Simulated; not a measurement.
Ga2AsP:
```yaml
crystal:
  lattice:
    - [1.96474, 1.13434, 6.42036]
    - [-1.96474, 1.13434, 6.42036]
    - [0.00000, -2.26869, 6.42036]
  atoms:
    - { symbol: Ga, position: [0.00239, 0.00239, 0.00239] }
    - { symbol: Ga, position: [0.49751, 0.49751, 0.49751] }
    - { symbol: P, position: [0.37496, 0.37496, 0.37496] }
    - { symbol: As, position: [0.87514, 0.87514, 0.87514] }
```

Relaxed with r²SCAN. Special points in fractions of this cell's reciprocal vectors: Γ (0.000, 0.000, 0.000); T (0.500, 0.500, 0.500); H2 (0.813, 0.187, 0.500); H0 (0.500, -0.187, 0.187); L (0.500, 0.000, 0.000); S0 (0.344, -0.344, 0.000); S2 (0.656, 0.000, 0.344); F (0.500, 0.000, 0.500).

Task: List the band energies nearest the valence-band maximum at these points for r²SCAN in a plane-wave PAW code.

Result: In eV from the valence-band maximum; about four levels below and three above (degenerate sets whole), none deeper than 8.9 eV; points with the same levels are listed once.

```tsv
k	below	above
Γ	-1.34 -1.34 -0.11 0.00 0.00	1.46 1.68 3.97 3.97
T	-1.09 -1.09 -0.47 -0.47	1.84 2.34 4.67 4.67
H2	-4.09 -3.83 -2.40 -2.20	2.75 2.94 5.54
L	-3.48 -3.34 -2.43 -1.96	2.31 2.80 5.08
S0	-4.25 -3.74 -2.52 -2.17	2.50 3.90 4.64
F	-2.90 -2.88 -1.26 -1.22	1.54 1.74 1.98
```

Space group R3m. The workflow started from a Materials Project entry (that database holds measured and hypothetical structures alike); the Crystallography Open Database copy checked does not list it. With P and As taken as one species the cell has the higher symmetry F-43m, so it may be an ordered model of a mixed-site phase. Whether it is the stable phase at ambient conditions was not checked. The cell was relaxed with r²SCAN under the symmetry of its start; its stability against distortions is not shown here. Scalar-relativistic: spin–orbit coupling is off unless named, which matters more the heavier the elements.

Potentials: the later of the program's two PAW sets.
